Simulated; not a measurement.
AlGaAs₂ in space group P-4m2 (No. 115; Pearson symbol tP8) under volume change, DFT-r²SCAN with PAW potentials, shape and atoms relaxed at each volume.

```csv
V (Å³/atom),E − E(relaxed) (meV/atom),P (GPa),gap on the k-mesh (eV)
20.751,50.7,8.60,1.59
21.435,21.3,5.26,1.65
22.119,5.0,2.42,1.69
22.803,0.0,0.00,1.63
23.488,4.5,-2.06,1.44
24.172,17.1,-3.80,1.23
24.856,36.6,-5.28,1.02
```

Q: What does a third-order Birch–Murnaghan fit give for V₀, B₀ and B′?

A: V₀ = 22.80 Å³/atom, B₀ = 74.1 GPa, B′ = 4.4.

The start of the workflow was typed in or built on a structure type; neither database checked (COD, Materials Project) lists it. Whether it is the stable phase at ambient conditions was not checked. Symmetry was held in the r²SCAN relaxation; its stability against distortions is not shown here. Scalar-relativistic: spin–orbit coupling is off unless named, which matters more the heavier the elements.

Potentials: the earlier of the program's two PAW sets. The files were generated under PBE; for other functionals the program regenerates the frozen cores, and for LDA and PBEsol the local potential too.
